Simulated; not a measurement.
Computed with an electronic-structure code, DFT PBE, scalar-relativistic, plane waves, PAW. Settings: cutoff 420 eV, Γ-centred meshes spaced at most about 0.3 Å⁻¹, and about 0.25 Å⁻¹ or finer for metals (2π included), Gaussian smearing. Collinear spin in cells that started with moments and kept them past the coarse steps, no spin elsewhere.

Temperature and zero-point effects are left out. All come from trial cells, and lower structures may exist.

Problem. Order these relaxed structures of Mo₂Se₃S by energy, lowest first, with the energy over the lowest of them.
A.

```cif
data_structure
_symmetry_space_group_name_H-M 'P6mm'
_symmetry_Int_Tables_number 183
_cell_length_a 5.2596
_cell_length_b 5.2596
_cell_length_c 5.0347
_cell_angle_alpha 90.000
_cell_angle_beta 90.000
_cell_angle_gamma 120.000
_cell_volume 120.62
loop_
_atom_site_label
_atom_site_type_symbol
_atom_site_symmetry_multiplicity
_atom_site_Wyckoff_symbol
_atom_site_fract_x
_atom_site_fract_y
_atom_site_fract_z
_atom_site_occupancy
Mo1 Mo 2 b 0.33333 0.66667 0.11371 1
Se1 Se 3 c 0.50000 0.00000 0.51978 1
S1 S 1 a 0.00000 0.00000 0.04654 1
```

B.

```cif
data_structure
_symmetry_space_group_name_H-M 'I4/mmm'
_symmetry_Int_Tables_number 139
_cell_length_a 5.0135
_cell_length_b 5.0135
_cell_length_c 9.8715
_cell_angle_alpha 90.000
_cell_angle_beta 90.000
_cell_angle_gamma 90.000
_cell_volume 248.12
loop_
_atom_site_label
_atom_site_type_symbol
_atom_site_symmetry_multiplicity
_atom_site_Wyckoff_symbol
_atom_site_fract_x
_atom_site_fract_y
_atom_site_fract_z
_atom_site_occupancy
Mo1 Mo 4 c 0.00000 0.50000 0.00000 1
Se1 Se 2 a 0.00000 0.00000 0.00000 1
Se2 Se 4 d 0.00000 0.50000 0.25000 1
S1 S 2 b 0.50000 0.50000 0.00000 1
```

C.

```cif
data_structure
_symmetry_space_group_name_H-M 'P4mm'
_symmetry_Int_Tables_number 99
_cell_length_a 4.3087
_cell_length_b 4.3087
_cell_length_c 7.5542
_cell_angle_alpha 90.000
_cell_angle_beta 90.000
_cell_angle_gamma 90.000
_cell_volume 140.24
loop_
_atom_site_label
_atom_site_type_symbol
_atom_site_symmetry_multiplicity
_atom_site_Wyckoff_symbol
_atom_site_fract_x
_atom_site_fract_y
_atom_site_fract_z
_atom_site_occupancy
Mo1 Mo 2 c 0.00000 0.50000 0.16840 1
Se1 Se 2 c 0.00000 0.50000 0.49816 1
Se2 Se 1 a 0.00000 0.00000 0.93915 1
S1 S 1 a 0.00000 0.00000 0.30165 1
```

Solution. B (0 meV/atom), C (336 meV/atom), A (650 meV/atom). Forms: B I4/mmm; C P4mm; A P6mm. Counting S or Se atoms around Mo (for each partner element, those within 1.25 times its shortest distance or 1.15 times the sum of covalent radii, where it is the nearest in units of that sum or under 1.3; a plus sign parts groups by distance over the sum of covalent radii): B has Mo 6; C has Mo 5; A has Mo 3+3. A holds Se–Se nets (shortest 2.63 Å) (bonds between like non-metal atoms; other contacts aren't counted).

No dispersion correction is applied, so the spacing and binding between layers, chains or molecules are poorly described (P4mm), and this can change margins and order among such cells. Cells relaxed within their symmetry can be saddle points. Some candidate types were left out of the draw beforehand, so a known form may be missing.

Run times: 3 of the runs behind this (PBE cell relaxation; inputs of 6 atoms) took 3.6 to 13 min of wall time each, on one thread of Intel Xeon at 2.7 GHz. Launch command: `dft run input.yaml --threads 1 --pin off --max-ram 2560MiB --backend cpu --events-out ev --progress --plain --runs-dir out`. The hosts were shared with other jobs. The program was a development build.
